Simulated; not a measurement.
# Property card for two-dimensional NbN4Si2

NbN4Si2:
```yaml
crystal:
  lattice:
    - [2.96602, 0.00000, 0.00000]
    - [-1.48301, 2.56865, 0.00000]
    - [0.00000, 0.00000, 40.00000]
  atoms:
    - { symbol: N, position: [0.33333, 0.66667, 0.41242] }
    - { symbol: Si, position: [0.66667, 0.33333, 0.42475] }
    - { symbol: N, position: [0.66667, 0.33333, 0.46850] }
    - { symbol: Nb, position: [0.00000, 0.00000, 0.50000] }
    - { symbol: N, position: [0.66667, 0.33333, 0.53150] }
    - { symbol: Si, position: [0.66667, 0.33333, 0.57525] }
    - { symbol: N, position: [0.33333, 0.66667, 0.58758] }
```
The run is spin-polarised; directions of the spins, atom by atom: 0 0 0 ↓ 0 0 0.
The layer is periodic in x and y and isolated along z.

Method: PBE in a plane-wave PAW code. Lattice and atoms are relaxed at this level; other levels are named.

**Structure**

```json
{
 "In-plane lattice": "a = 2.966 Å",
 "distance_between_the_outermost_nuclei": "7.01 Å"
}
```

**Electronic structure**

```json
{
  "electronic_character": "metallic",
  "work_function": "5.64 eV"
}
```

**Magnetism**

```json
{
 "magnetic_order": "ferromagnetic",
 "net_moment": "0.06 μB per atom"
}
```

Space group P-6m2 (MA2Z4 (prismatic core, outer Z over the empty site)-type). The layer was typed in or built on a layer type; whether it exists free-standing was not checked. The PBE relaxation kept the symmetry of its start; whether a distortion lowers the energy is not shown. Spin order of the final state: ferromagnetic, the only order run, not a proven ground state. The cell computed holds one magnetic atom, so no antiferromagnetic order was within reach. No Hubbard U is applied.

Potentials: the later of the program's two PAW sets.
